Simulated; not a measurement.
The relaxed structure here is a generated cell of ZrS2: the first start was made by placing the elements on the sites of a structure type, and the end was not matched to a known phase here, so it may be hypothetical. Known forms of ZrS2 include space group No. 164.

The end point of a relaxation of ZrS₂. Space group Immm (No. 71). The numbers are results of PBEsol (plane waves to 420 eV, PAW, scalar-relativistic), not measurements.

Space group Immm (No. 71); a = 3.503 Å, b = 5.096 Å, c = 11.885 Å, α = 90.00°, β = 90.00°, γ = 90.00°

```
atom  site  symmetry       x       y       z
----  ----  --------  ------  ------  ------
Zr      4i       mm2  0.0000  0.0000  0.3675
S       4j       mm2  0.5000  0.0000  0.2072
S       4g       m2m  0.0000  0.2537  0.0000
```
(The calculation used a cell of 6 atoms; values per cell refer to that cell.)

* **Volume per atom**: 17.68 Å³
* **Band gap**: zero (metallic)
* **Density of states at the Fermi level**: about 0.16 states/eV/atom (0.05 eV Fermi–Dirac broadening, 16×16×16 k-mesh)
* **Shortest distances**: S–S 2.51 Å; S–Zr 2.59 Å; Zr–Zr 3.15 Å
* **k-mesh**: 16×16×16

Band energies at high-symmetry points (eV from the Fermi level; labels of this space group; no spin-orbit coupling), from −5 eV up to 2.2 eV:

| point | energies |
|---|---|
| Γ | -4.75 -3.52 -3.37 -2.98 -2.71 -1.76 -1.72 -1.56 -1.00 0.24 1.11 1.13 |
| X | -4.68 -4.57 -4.32 -3.28 -3.20 -2.62 -1.86 -1.63 -1.43 0.50 1.55 1.69 2.12 |
| F2 | -4.94 -4.93 -4.67 -4.50 -4.13 -3.03 -2.97 -2.69 0.70 0.80 1.79 2.10 |
| Σ0 | -4.94 -4.93 -4.67 -4.50 -4.13 -3.03 -2.97 -2.69 0.70 0.80 1.79 2.10 |
| Y0 | -4.77 -4.45 -4.24 -3.99 -3.79 -3.67 -2.71 -2.11 -2.00 -1.94 -1.19 0.88 0.99 1.65 1.87 |
| U0 | -4.77 -4.45 -4.24 -3.99 -3.79 -3.67 -2.71 -2.11 -2.00 -1.94 -1.19 0.88 0.99 1.65 1.87 |
| R | -4.99 -4.81 -4.61 -4.45 -4.07 -3.50 -3.14 -2.59 0.69 0.74 1.86 |
| W | -4.44 -4.08 -3.65 -3.33 -3.19 -2.97 -2.90 -2.86 0.79 1.55 1.83 2.13 |

No spin polarisation in the result.

It was reached from a disturbed copy of a P6/mmm (No. 191) cell, against which it lies -1.01 eV/atom.
